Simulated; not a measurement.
# Relaxing PaSn₂ in the MoSi2-type structure

Computed with an electronic-structure code (plane waves, PAW, 420 eV cutoff): PBE+U (U_eff = 3 eV on Pa 5f), scalar-relativistic, collinear spin, 10×10×10 k-mesh, Gaussian smearing of 0.05 eV. The datasets are the program's generated set soft_2.

The structure was built from a prototype; whether the compound forms in it isn't claimed.

The start:

```cif
data_structure
_symmetry_space_group_name_H-M 'P 1'
_symmetry_Int_Tables_number 1
_cell_length_a 5.7990
_cell_length_b 5.7990
_cell_length_c 5.7990
_cell_angle_alpha 138.565
_cell_angle_beta 138.565
_cell_angle_gamma 60.039
_cell_volume 84.53
loop_
_atom_site_label
_atom_site_type_symbol
_atom_site_fract_x
_atom_site_fract_y
_atom_site_fract_z
_atom_site_occupancy
Pa1 Pa 0.00000 0.00000 0.00000 1
Sn1 Sn 0.33530 0.33530 0.00000 1
Sn2 Sn 0.66470 0.66470 0.00000 1
```

Moments typed, the run going on from the state of an earlier one (μB, in the order of the atoms): 2.0, 0.0, 0.0.

The first steps of the search for zero pressure:

| run | level | k-mesh | kind | V (Å³/atom) | P (GPa) | gap on the mesh (eV) | largest moment (μB) |
| --- | --- | --- | --- | --- | --- | --- | --- |
| 1 | PBE+U | 6×6×6 | fixed cell | 28.18 | -1.4 | metal | 1.09 |

In a fixed cell the atoms aren't relaxed, so its pressure can be far from that of the relaxed cell at the same volume.

(1) At which volume does PBE+U reach zero pressure?

Answer:

(1) About 27.2 Å³/atom, about 4 % under the start.

The steps that followed:

| run | level | k-mesh | kind | V (Å³/atom) | P (GPa) | E − E(final) (meV/atom) | gap on the mesh (eV) | largest moment (μB) |
| --- | --- | --- | --- | --- | --- | --- | --- | --- |
| 2 | PBE+U | 6×6×6 | shape and atoms relaxed, volume fixed | 28.18 | -2.5 | – | metal | 1.01 |
| 3 | PBE+U | 6×6×6 | shape and atoms relaxed, volume fixed | 27.70 | -1.5 | – | metal | 0.99 |
| 4 | PBE+U | 6×6×6 | shape and atoms relaxed, volume fixed | 27.05 | 0.1 | – | metal | 0.97 |
| 5 | PBE+U | 10×10×10 | shape and atoms relaxed, volume fixed | 27.05 | 0.2 | 0.0 | metal | 1.01 |
| 6 | PBE+U | 10×10×10 | shape and atoms relaxed, volume fixed | 27.15 | -0.1 | 0.0 | metal | 1.02 |

The final structure (symmetry read at 0.01 Å). Symmetry: I4/mmm, No. 139, tetragonal system. The conventional cell has a = 3.916 Å, b = 3.916 Å, c = 10.624 Å, α = 90.00°, β = 90.00°, γ = 90.00°. Around Pa (site symmetry 4/mmm) lie 10 Sn at 3.38 Å. Around Sn (site symmetry 4mm) lie 4 Sn at 3.13 Å and 5 Pa at 3.38 Å. (Shells end 15 % past the nearest neighbour.)

Of 4 converged starts of the open shells, 4 reached the lowest state found. Among 6 magnetic starts the lowest energy, to 0.5 meV/atom, came from: ferromagnetic; small parallel starting moments. The next state (antiferromagnetic, doubled cell, propagation vector (0, 0, 1/2)) lies 1.4 meV/atom higher. At the final geometry the gap, band path included, is zero (metallic) and the site spin moments are Pa 1.02 μB. The equation of state gives B0 = 72 GPa and B0′ = 4.6. The runs in the table took roughly 10 core-minutes.

With a Hubbard U or exact exchange the result depends on the state in which the open shell ends, and a lower one can't be excluded. For elements this heavy, spin–orbit coupling would shift levels and gaps; it isn't included here. Site moments are of spin, integrated over atomic spheres. Outside insulating oxides and halides a U of this size tends to overlocalise the f electrons and swell the cell by several per cent or more; the magnetism that it makes in a metal isn't a prediction either.
